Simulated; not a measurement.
In PBEsol (plane waves, PAW), GaN in the rock salt structure (Fm-3m) relaxes to a = 4.220 Å. Ga has 6 nearest neighbours from 2.11 Å (octahedral); N has 6 nearest neighbours from 2.11 Å (octahedral). Its formation energy from the elements is -14 kJ/mol of atoms, with no fitted shifts.

The Kohn–Sham gap is 0.54 eV (indirect). The valence maximum lies on the K–Γ line, 53 % of the way from K and the conduction minimum at X (3 equivalent valleys). The screened hybrid HSE06 puts the gap at 1.88 eV. Gap from PBEsol with spin–orbit coupling: 0.54 eV. Electrons at the band edge weigh 0.18, 0.18, 0.47 mₑ (principal values). The hole mass is 0.28, 1.1, 4.3 mₑ (principal values).

An equation-of-state fit gives a bulk modulus of 2320 kbar. The relaxed-ion elastic constants in GPa are C11 = 360, C12 = 169, C44 = 216. The elastic constants imply a Debye temperature near 717 K. Perturbation theory gives ε∞ = 8.21. Born charges are Ga +3.57, N -3.57 e.

This is a known high-pressure phase of the composition, computed here at zero pressure and temperature. The PBEsol relaxation kept the symmetry of its start; whether a distortion lowers the energy is not shown. The references are the lowest solids computed at this level, not always the standard phases (solids in place of the gases). Scalar-relativistic: spin–orbit coupling is off unless named, which matters more the heavier the elements.

Potentials: the earlier of the program's two PAW sets. The files were generated under PBE; for other functionals the program regenerates the frozen cores, and for LDA and PBEsol the local potential too.
